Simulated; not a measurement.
SrCd₂Sb₂:
Space group P-3m1 (No. 164); a = b = 4.750 Å, c = 7.879 Å, α = β = 90.00°, γ = 120.00°

```csv
atom,site,symmetry,x,y,z
Sr,1a,-3m.,0.0000,0.0000,0.0000
Cd,2d,3m.,0.6667,0.3333,0.3686
Sb,2d,3m.,0.3333,0.6667,0.2517
```

Relaxed at zero pressure with plane-wave PAW r²SCAN.

The volume is lowered by 9 % and shape and atoms relax at that volume. What pressure results, and how do the axes share the change?

4.9 GPa; a -2.7 %, b -2.7 %, c -3.9 %; the energy rises by 39 meV/atom.

The gap sampled on the k-mesh is 0.36 eV before. And after?

0.54 eV.

Give the new structure.


Space group P-3m1 (No. 164); a = b = 4.6232 Å, c = 7.5685 Å, α = β = 90.00°, γ = 120.00°

```tsv
atom	site	symmetry	x	y	z
Sr	1a	-3m.	0.0000	0.0000	0.0000
Cd	2d	3m.	0.6667	0.3333	0.3687
Sb	2d	3m.	0.3333	0.6667	0.2457
```

The phase is kept; no other phase was compared at this pressure.

The workflow started from an entry of the Crystallography Open Database (COD). Its standing as an ambient phase is unchecked. The r²SCAN relaxation kept the symmetry of its start; its stability against distortions is not shown here. Spin–orbit coupling is left out wherever it is not named.

Potentials: the later of the program's two PAW sets.
